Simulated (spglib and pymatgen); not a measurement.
Here is the system:

```xyz
4
Lattice="1.4721 0.8499 6.0194 -1.4721 0.8499 6.0194 0.0000 -1.6998 6.0194" Properties=species:S:1:pos:R:3 pbc="T T T"
Cr     0.0000     0.0000     9.0291
Pd     1.4721     0.8499     6.0194
O      0.0000     0.0000    16.0478
O      0.0000     0.0000     2.0104
```

What is the symmetry of this crystal? Give space group, standard cell and sites.

Trigonal, point group -3m, Pearson symbol hR4; the primitive cell holds 4 atoms. Sites, in one of the equivalent choices of origin:

Space group R-3m, hexagonal axes (No. 166); a = b = 2.944 Å, c = 18.058 Å, α = β = 90.00°, γ = 120.00°

| atom | site | symmetry | x | y | z |
|---|---|---|---|---|---|
| Cr | 3b | -3m | 0.0000 | 0.0000 | 0.5000 |
| Pd | 3a | -3m | 0.0000 | 0.0000 | 0.0000 |
| O | 6c | 3m | 0.0000 | 0.0000 | 0.1113 |

Coordinates from mp-1063607 of the Materials Project (computed, not measured). By spglib and pymatgen, symprec 0.01 Å.
